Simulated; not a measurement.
LiRh:
```
CELL_PARAMETERS angstrom
      2.64452     0.00000     0.00000
     -1.32226     2.29022     0.00000
      0.00000     0.00000     4.33098
ATOMIC_POSITIONS crystal
  Li 0.00000 0.00000 0.50000
  Rh 0.66667 0.33333 0.00000
```
The run started spin-polarised and ended ferromagnetic.

Relaxed with r²SCAN. Special points in fractions of this cell's reciprocal vectors: Γ (0.000, 0.000, 0.000); M (0.500, 0.000, 0.000); K (0.333, 0.333, 0.000); A (0.000, 0.000, 0.500); L (0.500, 0.000, 0.500); H (0.333, 0.333, 0.500).

Problem. List the band energies nearest the Fermi level at these points for r²SCAN (plane waves, PAW).

Solution. In eV from the Fermi level; about four levels below and three above (degenerate sets whole), none deeper than 8.9 eV; … stands for higher levels left out; points with the same levels are listed once.

| k | below | above |
|---|---|---|
| Γ ↑ | -2.26 -2.26 -0.04 -0.04 | 0.81 … |
| M ↑ | -5.12 -3.98 -2.15 -0.76 | 1.49 1.73 5.28 |
| K ↑ | -2.71 -2.62 -2.58 -1.74 | 4.49 5.55 … |
| A ↑ | -2.25 -2.25 -2.05 -0.07 -0.07 | … |
| L ↑ | -5.09 -4.14 -0.90 -0.84 | 1.50 2.09 2.61 |
| H ↑ | -2.81 -2.65 -2.46 -0.78 | 3.97 6.61 … |
| Γ ↓ | -6.25 -3.83 -2.06 -2.06 | 0.57 0.57 0.70 |
| M ↓ | -5.00 -3.59 -2.10 -0.19 | 1.65 1.75 5.33 |
| K ↓ | -2.46 -2.44 -2.26 -1.66 | 4.45 5.59 … |
| A ↓ | -2.62 -2.18 -2.05 -2.05 | 0.53 0.53 … |
| L ↓ | -4.97 -3.78 -0.79 -0.27 | 1.75 2.06 2.53 |
| H ↓ | -2.52 -2.35 -2.32 -0.67 | 3.95 6.65 … |

Space group P-6m2. The first step of the workflow began from a Materials Project structure, measured or hypothetical; the Crystallography Open Database copy checked does not list it. With Li and Rh taken as one species the cell has the higher symmetry P6_3/mmc, so it may be an ordered model of a mixed-site phase. Whether it is the stable phase at ambient conditions was not checked. The cell was relaxed with r²SCAN under the symmetry of its start; whether a distortion lowers the energy is not shown. The final state is ferromagnetic, the only order run, not a proven ground state. Its moment is 0.29 μB per cell on the 18×18×10 mesh with 0.1 eV Gaussian smearing used here; a 14×14×8 mesh with 0.05 eV, in a slightly larger cell, gave 0.41 μB, so the spin splittings are rough. The cell computed holds one magnetic atom, so no antiferromagnetic order was within reach. Other orbital occupations within this spin state were not tried. Spin–orbit coupling is left out wherever it is not named.

Potentials: the later of the program's two PAW sets.
